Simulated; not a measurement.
SnO and its competing phases

Computed with DFT PBE, scalar-relativistic, plane waves, PAW. All cells share a 420 eV cutoff and Γ-centred k meshes spaced at most about 0.3 Å⁻¹ (about 0.25 or finer for metals, 2π included). No spin polarisation.

The zero of energy is the elements' standard structures at the same level (O₂ as a molecule); no fitted shifts are applied. The references include grey tin.

These are static total energies at zero pressure. Weakly bound directions are ill-defined at this level, which has no dispersion term (P4/nmm), and this can change margins and order among such cells.

The competitors are the elements and 5 reference phases of this chemical system (from databases or known types: Sn2O, Sn3O, Sn3O4, SnO, SnO2), relaxed at the same level; other known phases may be missing.

The candidate was reached from: random cell.

```cif
data_structure
_symmetry_space_group_name_H-M 'P6/mmm'
_symmetry_Int_Tables_number 191
_cell_length_a 3.4219
_cell_length_b 3.4219
_cell_length_c 4.0242
_cell_angle_alpha 90.000
_cell_angle_beta 90.000
_cell_angle_gamma 120.000
_cell_volume 40.81
loop_
_atom_site_label
_atom_site_type_symbol
_atom_site_symmetry_multiplicity
_atom_site_Wyckoff_symbol
_atom_site_fract_x
_atom_site_fract_y
_atom_site_fract_z
_atom_site_occupancy
Sn1 Sn 1 a 0.00000 0.00000 0.00000 1
O1 O 1 b 0.00000 0.00000 0.50000 1
```

**Question.** Is it stable, and against what?

**Answer.** Not the lowest form: another structure of the same formula lies lower. Its formation energy is -0.524 eV/atom. The lowest competing phase at this composition is this:

```json
{"phase": "SnO", "space group": "P4/nmm (No. 129)", "source": "COD", "share of atoms": "1.0000", "ΔE_f (eV/atom)": "-1.261"}
```

The candidate lies 0.74 eV/atom above this phase. The candidate matches no cell in the subsets of the Crystallography Open Database and the Materials Project at hand. The margin is far too high for a likely synthesis.
